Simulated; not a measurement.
SnO: computed property card

SnO:
```
SnO
1.0
    1.68920     0.97526     4.24740
   -1.68920     0.97526     4.24740
    0.00000    -1.95052     4.24740
Sn O
1 1
Direct
  0.20726   0.20726   0.20726
  0.79274   0.79274   0.79274
```

Space group R3m (No. 160); conventional cell a = b = 3.3784 Å, c = 12.7422 Å, α = β = 90.00°, γ = 120.00°.

Method: DFT-PBE with PAW potentials. Geometry: relaxed at this level of theory. Other levels are named where they apply.

**Cell and energy**

```yaml
volume_per_atom: 20.99 Å³
density: 5.33 g/cm³
Formation energy from the elements (no fitted shifts): -0.94 eV/atom
```

**Electronic structure**

```yaml
band_gap: 0.95 eV (smallest direct gap 0.96 eV)
valence_band_maximum: on the H0–L line, 68 % of the way from H0 (k = -0.065, 0.065, -0.500 in fractions of the reciprocal vectors)
conduction_band_minimum: at L (3 equivalent valleys)
electron_effective_mass: 0.15, 0.47, 0.65 mₑ (principal values)
```

**Mechanics**

```yaml
Bulk modulus (Birch–Murnaghan fit): 10.0 GPa
Pressure derivative B′: 13.4
```

The cell is a constructed one: a structure type filled with these elements; neither database checked (COD, Materials Project) lists it. It is not the phase usual at ambient conditions (space group No. 129). The PBE relaxation kept the symmetry of its start; whether a distortion lowers the energy is not shown. The references are the lowest solids computed at this level, not always the standard phases (solids in place of the gases). Scalar-relativistic: spin–orbit coupling is off unless named, which matters more the heavier the elements.

Potentials: the later of the program's two PAW sets.
